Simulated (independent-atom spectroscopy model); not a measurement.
Yb₃O₄: electron backscattering and penetration

Material: Yb₃O₄, density 10.681 g/cm³ (from a DFT-relaxed cell). Monte Carlo simulation with 6000 electron tracks, free-atom Dirac elastic cross sections and the Joy-Luo stopping power; no straggling, secondaries or channelling.

Input settings:

```yaml
task: "sem"
elements: ["Yb", "O"]
counts: [3, 4]
density: 10.681   # g/cm^3
beam_energy: [3, 5, 7]   # keV
tilt: 60   # deg
```

Beam tilt 60° from the normal.

```tsv
beam (keV)	backscatter coefficient	mean exit energy / beam energy	depth holding 99 % of tracks (nm)	median deposition depth (nm)	radius holding 90 % of exits (nm)
3	0.55	0.76	48	11	29
5	0.56	0.78	100	23	59
7	0.57	0.79	160	39	95
```

Run: 0.36 s of CPU time on 1 thread of Intel(R) Xeon(R) Processor @ 2.60GHz (shared host), peak memory 0.87 GiB.
